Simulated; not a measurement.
Input:

Input:
```yaml
crystal:
  lattice:
    - [3.5400279939, 0.0, 0.0]
    - [-1.770013997, 3.0657541728, 0.0]
    - [0.0, 0.0, 6.1938603164]
  atoms:
    - { symbol: Ti, position: [0.0, 0.0, 0.9784863302] }
    - { symbol: Te, position: [0.6666666667, 0.3333333333, 0.273808057] }
    - { symbol: Se, position: [0.3333333333, 0.6666666667, 0.7477156128] }
kpoints:
  mp_grid: { grid: [13, 13, 7] }
basis: { xc_grid: 2 }
hamiltonian:
  xc: lda
  pseudopotentials: { kind: paw }
scf:
  occupations: { method: gaussian, width: 0.05 }
relax:
  f_tol: 0.002
  max_steps: 60
  cell: { stress_tol: 0.008 }
output: { eigenvalues: true }
```

Output (shortened):

```
Pseudopotential: Ti, paw, valence charge 12
Pseudopotential: Te, paw, valence charge 16
Pseudopotential: Se, paw, valence charge 16
Functional definition: SPW92
Crystal: 3 atoms, lattice volume = 67.221 Å³
Basis set: ecut = 420 eV, 1299 PW (Γ), exchange–correlation on 48×48×90 points (8 copies of the dense FFT grid, shifted against one another)
Bands: 27, of which v1, the nominal top of the filled ones, is band 22 counted from 1 (21 counted from 0)
Symmetry: 6 space group operations
Space group: P3m1 (ITA 156), of the structure as read, at distance tolerance 4.1e-5 Å
k-points: 126 of 1183 (time reversal used)
SCF iter   1: F=—  HF=-14663.626382 eV  |F-HF|=—  |Δ(HF+E_count)|=         —  Δρ=5.62e-3  dr2=2.16e-2  ethr=1.77e-3  ⟨swp⟩=6.0  Hψ=15057  notcnv=0
preconditioner: auto → LDOS
SCF iter   2: F=—  HF=-14663.623904 eV  |F-HF|=—  |Δ(HF+E_count)|=   2.48e-3  Δρ=3.89e-3  dr2=2.02e-2  ethr=4.92e-5  ⟨swp⟩=3.0  Hψ=7713  notcnv=0  defer=99
SCF iter   3: F=—  HF=-14663.620832 eV  |F-HF|=—  |Δ(HF+E_count)|=   3.07e-3  Δρ=1.10e-3  dr2=1.44e-3  ethr=4.59e-5  ⟨swp⟩=2.1  Hψ=4576  notcnv=0  defer=99
SCF iter   4: F=—  HF=-14663.620665 eV  |F-HF|=—  |Δ(HF+E_count)|=   1.67e-4  Δρ=1.59e-4  dr2=3.34e-5  ethr=3.26e-6  ⟨swp⟩=1.9  Hψ=3596  notcnv=0  defer=99
SCF iter   5: F=—  HF=-14663.620656 eV  |F-HF|=—  |Δ(HF+E_count)|=   9.74e-6  Δρ=3.99e-5  dr2=1.21e-6  ethr=7.59e-8  ⟨swp⟩=2.5  Hψ=6025  notcnv=0  defer=99
SCF iter   6: F=-14663.620655 eV  HF=-14663.620656 eV  |F-HF|=4.11e-8  |Δ(HF+E_count)|=   1.84e-7  Δρ=1.08e-5  dr2=7.05e-8  ethr=2.27e-10  ⟨swp⟩=6.4  Hψ=16467  notcnv=0
SCF 1 converged in 6 iterations: F = -14663.620655 eV  dr2 = 7.05e-8
relax step   1: F+E_penalty+E_count = -14663.62065548 eV  Δ(F+E_penalty+E_count) = +0.000e0 eV  max|allowed force component| = 8.901e-3 eV/Å  Δτ_max = 0.0000 Å  P = -0.007 GPa  Ω = 67.221 Å³  (6 SCF iters, dr2 threshold 1.00e-7 eV, accepted)
Crystal: 3 atoms, lattice volume = 67.256 Å³
iter 1 solved again at ethr=2.34e-7 eV; its pass at ethr=3.10e-3 eV (dr2=1.03e-4 eV) is discarded
SCF iter   1: F=—  HF=-14663.620680 eV  |F-HF|=—  |Δ(HF+E_count)|=         —  Δρ=2.38e-4  dr2=9.56e-5  ethr=2.34e-7  ⟨swp⟩=3.0  Hψ=16091  notcnv=0
preconditioner: auto → LDOS
SCF iter   2: F=—  HF=-14663.620690 eV  |F-HF|=—  |Δ(HF+E_count)|=   1.01e-5  Δρ=2.85e-4  dr2=1.77e-4  ethr=2.17e-7  ⟨swp⟩=2.0  Hψ=4188  notcnv=0
SCF iter   3: F=—  HF=-14663.620670 eV  |F-HF|=—  |Δ(HF+E_count)|=   2.03e-5  Δρ=1.96e-5  dr2=1.40e-7  ethr=2.17e-7  ⟨swp⟩=2.0  Hψ=4137  notcnv=0
SCF iter   4: F=—  HF=-14663.620666 eV  |F-HF|=—  |Δ(HF+E_count)|=   4.37e-6  Δρ=8.50e-6  dr2=5.65e-8  ethr=5.68e-11  ⟨swp⟩=6.8  Hψ=15729  notcnv=0
SCF iter   5: F=-14663.620666 eV  HF=-14663.620666 eV  |F-HF|=7.89e-10  |Δ(HF+E_count)|=   1.70e-8  Δρ=1.87e-6  dr2=1.74e-9  ethr=5.68e-11  ⟨swp⟩=5.0  Hψ=11207  notcnv=0
SCF 2 converged in 5 iterations: F = -14663.620666 eV  dr2 = 1.74e-9
relax step   2: F+E_penalty+E_count = -14663.62066552 eV  Δ(F+E_penalty+E_count) = -1.005e-5 eV  max|allowed force component| = 1.558e-2 eV/Å  Δτ_max = 0.0013 Å  P = +0.008 GPa  Ω = 67.256 Å³  energy of the carried Pulay correction = -8.654e-6 eV  (5 SCF …
Crystal: 3 atoms, lattice volume = 67.174 Å³
iter 1 solved again at ethr=3.28e-7 eV; its pass at ethr=3.10e-3 eV (dr2=1.44e-4 eV) is discarded
SCF iter   1: F=—  HF=-14663.620721 eV  |F-HF|=—  |Δ(HF+E_count)|=         —  Δρ=2.76e-4  dr2=1.42e-4  ethr=3.28e-7  ⟨swp⟩=1.1  Hψ=13341  notcnv=0
preconditioner: auto → LDOS
SCF iter   2: F=—  HF=-14663.620740 eV  |F-HF|=—  |Δ(HF+E_count)|=   1.92e-5  Δρ=3.32e-4  dr2=2.77e-4  ethr=3.23e-7  ⟨swp⟩=3.0  Hψ=5951  notcnv=0
SCF iter   3: F=—  HF=-14663.620706 eV  |F-HF|=—  |Δ(HF+E_count)|=   3.41e-5  Δρ=7.40e-5  dr2=1.23e-5  ethr=3.23e-7  ⟨swp⟩=2.0  Hψ=4127  notcnv=0
SCF iter   4: F=—  HF=-14663.620706 eV  |F-HF|=—  |Δ(HF+E_count)|=   3.34e-7  Δρ=4.79e-6  dr2=9.31e-9  ethr=3.45e-11  ⟨swp⟩=5.8  Hψ=16303  notcnv=0
SCF iter   5: F=-14663.620706 eV  HF=-14663.620706 eV  |F-HF|=1.05e-9  |Δ(HF+E_count)|=  7.40e-10  Δρ=1.19e-6  dr2=9.98e-10  ethr=2.12e-11  ⟨swp⟩=3.0  Hψ=13056  notcnv=0
SCF 3 converged in 5 iterations: F = -14663.620706 eV  dr2 = 9.98e-10
relax step   3: F+E_penalty+E_count = -14663.62070567 eV  Δ(F+E_penalty+E_count) = -4.014e-5 eV  max|allowed force component| = 1.732e-3 eV/Å  Δτ_max = 0.0025 Å  P = +0.007 GPa  Ω = 67.174 Å³  energy of the carried Pulay correction = +1.191e-5 eV  (5 SCF …
Crystal: 3 atoms, lattice volume = 67.199 Å³
iter 1 solved again at ethr=2.49e-8 eV; its pass at ethr=3.10e-3 eV (dr2=1.10e-5 eV) is discarded
SCF iter   1: F=—  HF=-14663.620707 eV  |F-HF|=—  |Δ(HF+E_count)|=         —  Δρ=7.63e-5  dr2=1.07e-5  ethr=2.49e-8  ⟨swp⟩=2.0  Hψ=15211  notcnv=0
preconditioner: auto → LDOS
SCF iter   2: F=—  HF=-14663.620710 eV  |F-HF|=—  |Δ(HF+E_count)|=   3.49e-6  Δρ=8.81e-5  dr2=1.99e-5  ethr=2.44e-8  ⟨swp⟩=2.0  Hψ=5524  notcnv=0
SCF iter   3: F=—  HF=-14663.620705 eV  |F-HF|=—  |Δ(HF+E_count)|=   4.85e-6  Δρ=7.01e-6  dr2=6.94e-8  ethr=2.44e-8  ⟨swp⟩=2.0  Hψ=4153  notcnv=0
SCF iter   4: F=—  HF=-14663.620701 eV  |F-HF|=—  |Δ(HF+E_count)|=   4.59e-6  Δρ=1.55e-6  dr2=7.94e-10  ethr=1.58e-10  ⟨swp⟩=2.5  Hψ=4857  notcnv=0
SCF iter   5: F=-14663.620701 eV  HF=-14663.620701 eV  |F-HF|=1.82e-10  |Δ(HF+E_count)|=  3.53e-10  Δρ=4.18e-7  dr2=1.85e-10  ethr=1.00e-12  ⟨swp⟩=5.1  Hψ=12881  notcnv=0
SCF 4 converged in 5 iterations: F = -14663.620701 eV  dr2 = 1.85e-10
relax step   4: F+E_penalty+E_count = -14663.62070071 eV  Δ(F+E_penalty+E_count) = +4.959e-6 eV  max|allowed force component| = 5.954e-5 eV/Å  Δτ_max = 0.0006 Å  P =  0.000 GPa  Ω = 67.199 Å³  energy of the carried Pulay correction = +5.453e-6 eV  (5 SCF …
Crystal: 3 atoms, lattice volume = 67.199 Å³
iter 1 solved again at ethr=8.75e-8 eV; its pass at ethr=3.10e-3 eV (dr2=3.85e-5 eV) is discarded
SCF iter   1: F=—  HF=-14663.620694 eV  |F-HF|=—  |Δ(HF+E_count)|=         —  Δρ=9.59e-5  dr2=1.28e-7  ethr=8.75e-8  ⟨swp⟩=3.3  Hψ=22787  notcnv=0
preconditioner: auto → LDOS
SCF iter   2: F=—  HF=-14663.620695 eV  |F-HF|=—  |Δ(HF+E_count)|=   9.21e-7  Δρ=9.25e-7  dr2=1.22e-9  ethr=2.90e-10  ⟨swp⟩=2.2  Hψ=5115  notcnv=0
SCF iter   3: F=—  HF=-14663.620695 eV  |F-HF|=—  |Δ(HF+E_count)|=  2.13e-10  Δρ=1.30e-6  dr2=3.17e-9  ethr=2.76e-12  ⟨swp⟩=2.0  Hψ=5472  notcnv=0
SCF iter   4: F=—  HF=-14663.620695 eV  |F-HF|=—  |Δ(HF+E_count)|=  3.71e-10  Δρ=6.60e-8  dr2=4.39e-12  ethr=2.76e-12  ⟨swp⟩=2.0  Hψ=4139  notcnv=0
SCF iter   5: F=—  HF=-14663.620695 eV  |F-HF|=—  |Δ(HF+E_count)|=  3.64e-12  Δρ=4.02e-8  dr2=2.21e-12  ethr=1.00e-12  ⟨swp⟩=6.8  Hψ=15375  notcnv=0
SCF iter   6: F=-14663.620695 eV  HF=-14663.620695 eV  |F-HF|=7.28e-12  |Δ(HF+E_count)|=    0.00e0  Δρ=1.40e-8  dr2=2.11e-13  ethr=1.00e-12  ⟨swp⟩=3.2  Hψ=13758  notcnv=0
SCF 5 converged in 6 iterations: F = -14663.620695 eV  dr2 = 2.11e-13
relax step   5: F+E_penalty+E_count = -14663.62069507 eV  Δ(F+E_penalty+E_count) = +5.638e-6 eV  max|allowed force component| = 6.844e-5 eV/Å  Δτ_max = 0.0000 Å  P =  0.000 GPa  Ω = 67.199 Å³  stress off target by 2.20e-3 GPa  SCF on the basis re-selected at …
basis re-selected at this cell: Δ(F+E_penalty+E_count) = +5.638e-6 eV, ΔP =  0.000 GPa vs the last step
the relaxation is at rest under the 6 symmetry operations that the run kept from its start: a minimum is not shown …
SCF converged after 6 iterations
Stability not checked: this state was not tested for a lower state beside it, because too few of the mixer's solves of this state at the end of the SCF gave a …
Free energy (F): -14663.620695 eV
Harris-Foulkes:  -14663.620695 eV  (|F-HF|=7.28e-12)
Internal energy: -14663.619223 eV  (E = F + TS)
E sigma→0 (E₀):  -14663.619959 eV
Entropy (-TS):   -0.001472 eV (-0.491 meV/atom)
Fermi energy:    10.998890 eV
--- Per-component energies (eV) ---
  E_band       = -754.613321
  E_kinetic    = 576.403433
  E_local      = -4442.809301  (includes V_loc(G=0)·N_el)
  E_nonlocal   = -882.230602
  E_hartree    = 2331.080643
  E_xc         = -326.373140
  E_vxc        = -327.937030  (∫ρ·V_xc dr)
  E_paw        = -7335.785338  (= ΣΔE_a)
  E_vpaw       = -340.200427  (= ΣTr[D̂ρ^β])
  E_aug_tail   = -0.000707  (compensation charges beyond the density's cutoff)
  E_ewald      = -4587.126186
  E_core_change = 3.221974  (= ΣΔE_core)
  E_smearing   = -0.001472  (= −TS)
  E_closure    = 0.000000  (closes the sum)
  Σ components = -14663.620695   (vs F -14663.620695, Δ=0.00e0)
  [band-id]    e_kinetic+e_local+e_nonlocal+2·e_hartree+e_vxc+e_vpaw+e_augmentation_tail = -754.613347   (vs E_band -754.613321, Δ=-2.65e-5)
--- Forces (eV/Å), atoms counted from 1 ---
  atom   1  Ti     0.00000000     0.00000000    -0.00001194
  atom   2  Te     0.00000000     0.00000000    -0.00005618
  atom   3  Se     0.00000000     0.00000000     0.00006859
  max |Σ_I F_I| component: 4.73e-7 eV/Å
--- Stress (GPa, compression-positive) ---
        0.000522       0.000000       0.000000
        0.000000       0.000522       0.000000
        0.000000       0.000000      -0.002201
  P = ⅓ Tr σ = -0.0004 GPa (-0.004 kbar)
--- Band table (eV; the first three rows and the last of 126) ---
  k-point 0: bands = ["-45.7845", "-36.7523", "-36.7523", "-36.7482", "-36.7388", "-36.7388", "-25.5166", "-25.5166", "-25.4631", "-25.4631", "-25.4464", "-22.3441", "-22.3441", "-22.3413", "-3.0034", "-0.9326", "5.1818", "8.7458", "8.7458", "10.7403", …
  k-point 1: bands = ["-45.7845", "-36.7523", "-36.7523", "-36.7482", "-36.7388", "-36.7388", "-25.5166", "-25.5166", "-25.4631", "-25.4631", "-25.4464", "-22.3441", "-22.3441", "-22.3413", "-2.9658", "-1.0206", "5.4046", "8.7552", "8.7552", "10.2397", …
  k-point 2: bands = ["-45.7845", "-36.7523", "-36.7523", "-36.7482", "-36.7388", "-36.7388", "-25.5166", "-25.5166", "-25.4631", "-25.4631", "-25.4464", "-22.3441", "-22.3441", "-22.3413", "-2.8702", "-1.2228", "6.0155", "8.7769", "8.7769", "9.2322", …
  k-point 125: bands = ["-45.7761", "-36.7526", "-36.7517", "-36.7473", "-36.7380", "-36.7377", "-25.5088", "-25.5036", "-25.4705", "-25.4682", "-25.4356", "-22.4170", "-22.4016", "-22.3096", "-1.6556", "0.6039", "6.3287", "6.3959", "7.0932", "7.5586", …
--- Relaxed structure (4 steps of the walk, 4 accepted, 1 SCFs on fresh bases) ---
  F+E_penalty+E_count = -14663.62069507 eV   max|allowed force component| = 6.844e-5 eV/Å   (the final SCF, on the basis selected at the relaxed cell)
  cell:  # Å, volume = 67.1994 Å³
    - [3.5421786384883536, 2.8885071481444195e-11, -2.43422630473006e-19]
    - [-1.7710893192691919, 3.0676166856590465, 1.2171131523650815e-19]
    - [-4.259078667187787e-19, 0.0, 6.18434305495995]
  atoms:
    - { symbol: Ti, position: [0.0, 0.0, 0.9785063403525928] }
    - { symbol: Te, position: [0.6666666666666667, 0.3333333333333333, 0.27390472906537827] }
    - { symbol: Se, position: [0.3333333333333334, 0.6666666666666667, 0.7475989305820291] }
```

Cost: roughly 110 core-seconds on shared cores.

The first step of the workflow began from a Materials Project structure, measured or hypothetical; the Crystallography Open Database copy checked does not list it. Whether it is the stable phase at ambient conditions was not checked. Symmetry was held in the LDA relaxation; its stability against distortions is not shown here. The run is not spin-polarised. A crystal of weakly bound layers computed without a dispersion correction: the cell and the soft elastic constants depend strongly on that. Scalar-relativistic: spin–orbit coupling is off unless named, which matters more the heavier the elements.

Potentials: the later of the program's two PAW sets.

The program is a plane-wave DFT code.
